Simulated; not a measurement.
Ti2N (anti-rutile)

```yaml
crystal:
  lattice:
    - [4.86117, 0.00000, 0.00000]
    - [0.00000, 4.86117, 0.00000]
    - [0.00000, 0.00000, 2.97960]
  atoms:
    - { symbol: Ti, position: [0.79698, 0.20302, 0.50000] }
    - { symbol: Ti, position: [0.20302, 0.79698, 0.50000] }
    - { symbol: Ti, position: [0.29698, 0.29698, 0.00000] }
    - { symbol: Ti, position: [0.70302, 0.70302, 0.00000] }
    - { symbol: N, position: [0.50000, 0.50000, 0.50000] }
    - { symbol: N, position: [0.00000, 0.00000, 0.00000] }
```

The slice is a (-1 2 0) plane (indices of the conventional cell) through the point (0.000, 0.000, 0.000) (fractional), spanned by u = [001] and v = [210] in vectors of this cell: u (2.98 Å) and v (10.87 Å, at 90° to u). It covers one period; positions are fractions (u, v).

All values below come from LDA (plane waves to 420 eV, PAW, scalar-relativistic). k mesh 10×10×16. Near the nuclei the fields are pseudised (PAW); where an atom keeps semicore shells as valence, they peak there. The PAW data are the program's earlier set. Ti2N is run without spin polarisation. Ti2N was relaxed with its symmetry unable to fall.

Q: Predict the map of the electron localisation function (ELF) on the slice.

A: 
```tsv
v \ u	0.00	0.12	0.25	0.38	0.50	0.62	0.75	0.88
0.88	0.23	0.15	0.11	0.29	0.45	0.29	0.11	0.15
0.75	0.15	0.11	0.13	0.27	0.33	0.27	0.13	0.11
0.62	0.45	0.29	0.11	0.15	0.23	0.15	0.11	0.29
0.50	0.61	0.62	0.63	0.62	0.61	0.62	0.63	0.62
0.38	0.45	0.29	0.11	0.15	0.23	0.15	0.11	0.29
0.25	0.15	0.11	0.13	0.27	0.33	0.27	0.13	0.11
0.12	0.23	0.15	0.11	0.29	0.45	0.29	0.11	0.15
0.00	x	x	0.79	0.35	0.12	0.35	0.79	x
```

Values: electron localisation function (ELF). Points within 0.4 Å of a nucleus are blanked (x), as the pseudised field means little there.
